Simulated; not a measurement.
Relaxed-ion elastic tensor of HfC (CsCl type, Pm-3m) in GPa (Voigt order), PBEsol in a plane-wave PAW code; density 13.40 g/cm³, 11.81 Å³ per atom.

```
     1    2    3     4     5     6
-  ---  ---  ---  ----  ----  ----
1  181  238  238   0.0   0.0   0.0
2  238  181  238   0.0   0.0   0.0
3  238  238  181   0.0   0.0   0.0
4  0.0  0.0  0.0  -241   0.0   0.0
5  0.0  0.0  0.0   0.0  -241   0.0
6  0.0  0.0  0.0   0.0   0.0  -241
```

Task: Is the crystal mechanically stable?

Result: No: the smallest eigenvalue of C is -241 GPa.

A made-up cell: these elements were put on the sites of a structure type; neither database checked (COD, Materials Project) lists it. It is not the phase usual at ambient conditions (space group No. 225). The PBEsol relaxation kept the symmetry of its start. At this level the phase is mechanically unstable. No spin polarisation was allowed. As this level gives no gap, shear constants depend on the k-mesh and smearing (Fermi–Dirac, 0.1 eV here). Scalar-relativistic: spin–orbit coupling is off unless named, which matters more the heavier the elements.

Potentials: the earlier of the program's two PAW sets. The files were generated under PBE; for other functionals the program regenerates the frozen cores, and for LDA and PBEsol the local potential too.
